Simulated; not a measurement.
ScGeCN:
```cif
data_CGeNSc
_chemical_formula_sum 'Sc1 Ge1 C1 N1'
_space_group_name_H-M_alt 'P3m1'
_space_group_IT_number 156
_space_group_name_Hall 'P 3 -2"'
_cell_length_a 3.37899
_cell_length_b 3.37899
_cell_length_c 5.28879
_cell_angle_alpha 90.000
_cell_angle_beta 90.000
_cell_angle_gamma 120.000
loop_
_atom_site_label
_atom_site_type_symbol
_atom_site_symmetry_multiplicity
_atom_site_Wyckoff_symbol
_atom_site_fract_x
_atom_site_fract_y
_atom_site_fract_z
_atom_site_occupancy
Sc1 Sc 1 b 0.33333 0.66667 0.52620 1
Ge1 Ge 1 c 0.66667 0.33333 0.99923 1
C1 C 1 b 0.33333 0.66667 0.09267 1
N1 N 1 c 0.66667 0.33333 0.63189 1
```

Relaxed with PBEsol.

Q: Decompose the optical modes at the zone centre into irreducible representations, and say which are infrared and Raman allowed.

A: Point group 3m: Γ_opt = 3A1 + 3E. Infrared: A1, E. Raman: A1, E.

Q: Assign frequencies (DFPT, PBEsol in a plane-wave PAW code; without the LO–TO term).

A: E 151, A1 294, A1 451, A1 598, E 600, E 609 cm⁻¹.

The start of the workflow was typed in or built on a structure type; neither database checked (COD, Materials Project) lists it. Its standing as an ambient phase is unchecked. The PBEsol relaxation kept the symmetry of its start; whether a distortion lowers the energy is not shown. The run is not spin-polarised.

Potentials: the earlier of the program's two PAW sets. The files were generated under PBE; for other functionals the program regenerates the frozen cores, and for LDA and PBEsol the local potential too.
